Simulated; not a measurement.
ReB2:
```yaml
crystal:
  lattice:
    - [2.92936, 0.00000, 0.00000]
    - [-1.46468, 2.53690, 0.00000]
    - [0.00000, 0.00000, 3.45813]
  atoms:
    - { symbol: Re, position: [0.00000, 0.00000, 0.00000] }
    - { symbol: B, position: [0.33333, 0.66667, 0.50000] }
    - { symbol: B, position: [0.66667, 0.33333, 0.50000] }
```

Relaxed with PBEsol. Special points in fractions of this cell's reciprocal vectors: Γ (0.000, 0.000, 0.000); M (0.500, 0.000, 0.000); K (0.333, 0.333, 0.000); A (0.000, 0.000, 0.500); L (0.500, 0.000, 0.500); H (0.333, 0.333, 0.500).

Q: List the band energies nearest the Fermi level at these points for the unnamed program at the PBEsol level (PAW).

A: In eV from the Fermi level; about four levels below and three above (degenerate sets whole), none deeper than 8.9 eV; … stands for higher levels left out; points with the same levels are listed once.

| k | below | above |
|---|---|---|
| Γ | -4.70 -4.70 -0.31 -0.31 | 1.57 1.57 5.01 5.01 |
| M | -7.00 -5.83 -4.52 -1.35 | 1.09 1.53 2.22 |
| K | -5.44 -5.44 -1.44 -1.44 | 0.60 6.91 6.91 |
| A | -2.21 -2.21 -1.69 -1.69 | 5.63 9.54 … |
| L | -7.46 -6.59 -4.61 -0.50 | 1.69 2.87 3.41 |
| H | -7.49 -5.59 -5.59 -0.14 | 2.89 2.89 3.11 |

Space group P6/mmm. A made-up cell: these elements were put on the sites of a structure type; neither database checked (COD, Materials Project) lists it. COD files the formula under space group No. 194, so this cell is another polymorph or a model. Its standing as an ambient phase is unchecked. Symmetry was held in the PBEsol relaxation. At this level the phase is dynamically unstable (imaginary phonons). The run is not spin-polarised. Spin–orbit coupling is left out wherever it is not named.

Potentials: the earlier of the program's two PAW sets. The files were generated under PBE; for other functionals the program regenerates the frozen cores, and for LDA and PBEsol the local potential too.
